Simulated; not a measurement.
## Cs₃AsAu and its competing phases

All numbers below come from DFT PBE, scalar-relativistic, plane waves, PAW. All cells share a 420 eV cutoff and Γ-centred k meshes spaced at most about 0.3 Å⁻¹ (about 0.25 or finer for metals, 2π included). No spin polarisation.

The zero of energy is the elements' standard structures at the same level; no fitted shifts are applied.

These are static total energies at zero pressure. Spin–orbit coupling, which can matter for Au, is left out. The reference form of As is held partly by dispersion forces, which this level lacks.

The competitors are the elements and 7 reference phases of this chemical system (from databases or known types: AsAu3, Cs2As3, Cs3As, Cs3As11, Cs3As7, CsAs, CsAu), relaxed at the same level; other known phases may be missing.

The candidate was reached from: random cell.

```xyz
5
Lattice="6.8876 0.0000 0.0000 0.0000 6.8876 0.0000 0.0000 0.0000 6.8876" Properties=species:S:1:pos:R:3 pbc="T T T"
Cs    3.4438    0.0000    0.0000
Cs    0.0000    3.4438    0.0000
Cs    0.0000    0.0000    3.4438
As    0.0000    0.0000    0.0000
Au    3.4438    3.4438    3.4438
```

The lowest competing mixture at this composition:

```tsv
phase	space group	source	share of atoms	ΔE_f (eV/atom)
CsAs	P-62m (No. 189)	COD	0.2000	-0.419
Cs3As	P6_3cm (No. 185)	Materials Project	0.4000	-0.265
CsAu	Pm-3m (No. 221)	COD	0.4000	-0.321
```

**Question.** What are the hull's energy here, the candidate's formation energy and its margin?

**Answer.** The hull lies at -0.318 eV/atom, the weighted sum of the last column. The candidate has -0.101 eV/atom, which is 0.22 eV/atom above it. The candidate matches no cell in the subsets of the Crystallography Open Database and the Materials Project at hand. The margin is far too high for a likely synthesis. It has the antiperovskite type.
